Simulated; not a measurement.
## A plane-wave run on TiCo

Input file of the program:

```yaml
crystal:
  lattice:
    - [2.969806, 0.0, 0.0]
    - [0.0, 2.969806, 0.0]
    - [0.0, 0.0, 2.969806]
  atoms:
    - { symbol: Co, position: [0.0, 0.0, 0.0] }
    - { symbol: Ti, position: [0.5, 0.5, 0.5] }
  symmetry: { tolerance: 0.0003 }
kpoints:
  mp_grid: { grid: [11, 11, 11], shift: [0, 0, 0] }
  band_path:
    path:
      - [0.0, 0.0, 0.0]
      - [0.0, 0.5, 0.0]
      - [0.5, 0.5, 0.0]
      - [0.0, 0.0, 0.0]
      - [0.5, 0.5, 0.5]
      - [0.0, 0.5, 0.0]
      - [0.5, 0.5, 0.5]
      - [0.5, 0.5, 0.0]
    npoints: 20
magnetization:
  spin_polarized: false
scf:
  occupations: { method: cold, width: 0.0623 }
  lower_state_search: "off"
  max_iter: 200
hamiltonian:
  pseudopotentials: { kind: paw }
  xc: r2scan
basis:
  ecutwfc: 500
  fft_grid_basis: typed
output:
  forces: true
  stress: true
  eigenvalues: true
  bader: true
  populations: true
  elf: true
  write_potential: true
  volumetric_format: npy
  dos:
    e_range: [-12, 8]
    de: 0.05
    projected: { site_lists: { Co: [Co], Ti: [Ti] } }
checkpoint:
  read: saved_state
```

Launched with:

```sh
dft run input.yaml --threads 1 --pin off --max-ram 2560MiB --backend cpu --events-out ev --progress --plain --runs-dir out
```

The run starts from an earlier solution of this cell. 

Parts of the output:

```
Pseudopotentials: kind: paw
Pseudopotential: Co, paw, valence charge 17, recommended cutoff 500 eV (meta_gga), Co.paw
Pseudopotential: Ti, paw, valence charge 12, recommended cutoff 500 eV (meta_gga), Ti.paw
Functional definition: r2SCAN
  exchange = r2scan_x(k0 = k0, k1 = k1, a1 = a1)
  correlation = r2scan_c
Crystal: 2 atoms, lattice volume = 26.193 Å³
Basis set: ecut = 500 eV, 691 PW (Γ), exchange–correlation on 96×96×96 points (64 copies of the dense FFT grid, shifted against one another)
Bands: 19, of which v1, the nominal top of the filled ones, is band 15 counted from 1 (14 counted from 0)
Symmetry: 48 space group operations
Space group: Pm-3m (ITA 221), of the structure as read, at distance tolerance 8.9e-4 Å
k-points: 56 of 1331
Initial density: read from a saved state, or passed on in memory by an earlier SCF of this step, an earlier step, the calling program or the single point that the run made first
Functional: x = r2scan, c = r2scan; τ floored in thin density (d = 2e-4 eV/Å³)
SCF iter   1: F=—  Δρ=1.48e-2  dr2=5.78e-2  dr2_τ=7.32e-3
SCF iter   2: F=—  S|Δr|=    0.00e0  Δρ=1.31e-1  dr2=4.04e0  dr2_τ=6.57e-2  recentre
SCF iter   3: F=—  S|Δr|=    0.00e0  Δρ=5.81e-3  dr2=8.84e-3  dr2_τ=3.73e-4  defer=18
SCF iter   4: F=—  S|Δr|=    0.00e0  Δρ=1.30e-3  dr2=1.05e-4  dr2_τ=6.11e-5  defer=18
SCF iter   5: F=—  S|Δr|=    0.00e0  Δρ=1.35e-3  dr2=5.78e-4  dr2_τ=4.45e-5  defer=18
SCF iter   6: F=—  S|Δr|=    0.00e0  Δρ=3.98e-4  dr2=3.51e-5  dr2_τ=1.47e-6  defer=18
SCF iter   7: F=—  S|Δr|=    0.00e0  Δρ=5.58e-5  dr2=4.62e-7  dr2_τ=2.91e-8  defer=18
SCF iter   8: F=-7636.4295 eV  S|Δr|=    0.00e0  Δρ=8.59e-6  dr2=2.17e-8  dr2_τ=1.14e-9
Free energy (F): -7636.4295 eV
Harris-Foulkes:  -7636.4295 eV  (|F-HF|=1.60e-8)
Internal energy: -7636.4304 eV  (E = F + TS)
E sigma→0 (E₀):  -7636.4298 eV
Entropy (-TS):   0.0009 eV (0.450 meV/atom)
Fermi energy:    16.9292 eV
--- Stress (GPa, compression-positive) ---
       -3.6082       0.0000       0.0000
        0.0000      -3.6082       0.0000
        0.0000       0.0000      -3.6082
  P = ⅓ Tr σ = -3.6082 GPa (-36.082 kbar)
--- Löwdin populations: 2 sites ---
  site symbol       q [e]
     0     Co     16.8666
     1     Ti     11.7601
  spilling = 0.0129 (of n_electrons = 29.0000)
--- Bader charges: 2 sites ---
  site symbol  charge [e]  shift [e]
     0     Co     -1.3299     0.0041
     1     Ti      1.3299     0.0041
```

Origin: a known structure type with other elements, at an estimated volume, so it need not be a known compound. Caveats: no spin polarisation, so a magnetic state may lie lower.

(1) What did the run cost?

Answers

(1) Run time, from a saved density: 33 s on 1 thread of Arm Neoverse N1 (shared host), peak memory 0.42 GiB.
